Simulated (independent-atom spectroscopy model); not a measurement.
X-ray reflectivity of MgO / GaN

Model calculation of the specular X-ray reflectivity by Parratt recursion with Névot-Croce roughness and Henke factors; no beam divergence or background; θ is the grazing angle of incidence, not 2θ. Photon energy 8047.8 eV; layers from the top.

```
layer  density (g/cm³)  thickness (nm)  roughness of its top (nm)
  MgO             3.33            11.8                       0.73
  GaN             6.15       substrate                       0.41
```

```
θ (°)  log₁₀ R
  0.1     0.00
 0.15    -0.01
  0.2    -0.01
 0.25    -0.02
  0.3    -0.06
 0.35    -1.12
  0.4    -1.27
 0.45    -1.44
  0.5    -1.78
 0.55    -2.34
  0.6    -3.45
 0.65    -3.48
  0.7    -2.88
 0.75    -2.74
  0.8    -2.82
 0.85    -3.07
  0.9    -3.54
 0.95    -4.58
    1    -4.64
 1.05    -3.90
  1.1    -3.70
 1.15    -3.71
  1.2    -3.89
 1.25    -4.27
  1.3    -5.02
 1.35    -5.80
  1.4    -4.82
 1.45    -4.53
  1.5    -4.48
 1.55    -4.59
  1.6    -4.86
 1.65    -5.34
  1.7    -5.93
 1.75    -5.61
  1.8    -5.29
 1.85    -5.19
  1.9    -5.24
 1.95    -5.42
    2    -5.72
 2.05    -6.07
```

The reflectivity stays below one half from 0.35° on. Away from its ends the grid shows 4 minima deeper than 0.02 in log₁₀ R, and log₁₀ R is -6.1 at 2.05°.
